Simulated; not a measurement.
RbAu:
```xyz
2
Lattice="4.0962 0.0000 0.0000 0.0000 4.0962 0.0000 0.0000 0.0000 4.0962" Properties=species:S:1:pos:R:3 pbc="T T T"
Rb     2.0481     2.0481     2.0481
Au     0.0000     0.0000     0.0000
```

Relaxed with r²SCAN. Special points in fractions of this cell's reciprocal vectors: Γ (0.000, 0.000, 0.000); X (0.000, 0.500, 0.000); M (0.500, 0.500, 0.000); R (0.500, 0.500, 0.500).

**Question.** List the band energies nearest the valence-band maximum at these points for r²SCAN in a plane-wave PAW code.

**Answer.** In eV from the valence-band maximum; about four levels below and three above (degenerate sets whole), none deeper than 8.9 eV; points with the same levels are listed once.

```
k                               below                     above
-  ----------------------------------  ------------------------
Γ       -3.17 -3.17 -2.67 -2.67 -2.67  5.05 5.05 6.72 6.72 6.72
X             -2.73 -2.73 -2.63 -1.62       0.53 5.00 5.28 5.28
M             -2.85 -2.85 -2.41 -1.34            2.87 2.87 5.07
R  -2.84 -2.84 -2.84 -2.40 -2.40 0.00            1.91 1.91 1.91
```

Space group Pm-3m (CsCl type). The workflow started from a Materials Project entry (that database holds measured and hypothetical structures alike); the Crystallography Open Database files this formula in space group No. 221, but the cells were not matched. Its standing as an ambient phase is unchecked. The cell was relaxed with r²SCAN under the symmetry of its start; whether a distortion lowers the energy is not shown. Spin–orbit coupling is left out wherever it is not named.

Potentials: the later of the program's two PAW sets.
